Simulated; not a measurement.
Monolayer Mo2CO2 (M2XT2 MXene (hcp sites)-type, P-3m1 in the vacuum cell, 5 atoms) under equal strain ε along x and y, atoms relaxed, the unnamed program at the PBE level (PAW). Strained cells keep size and symmetry, so buckling is not allowed; words on stability below refer to the unstrained layer.

```csv
ε (%),tension xx (N/m)
-4,-24.71
-2,-11.22
0,0.00
2,8.81
4,?
```

Task: Fit the shown tensions and predict the withheld one.

Result: A parabola gives σ = -0.02 + 500.4ε + (-2925)ε² N/m, whose slope estimates C11 + C12. At ε = 0.04 that is 15.32 N/m. The run itself gave 15.93 N/m.

The layer was typed in or built on a layer type; whether it exists free-standing was not checked. The cell was relaxed with PBE under the symmetry of its start; its stability against distortions is not shown here. No spin polarisation was allowed. No Hubbard U is applied.

Potentials: the later of the program's two PAW sets.
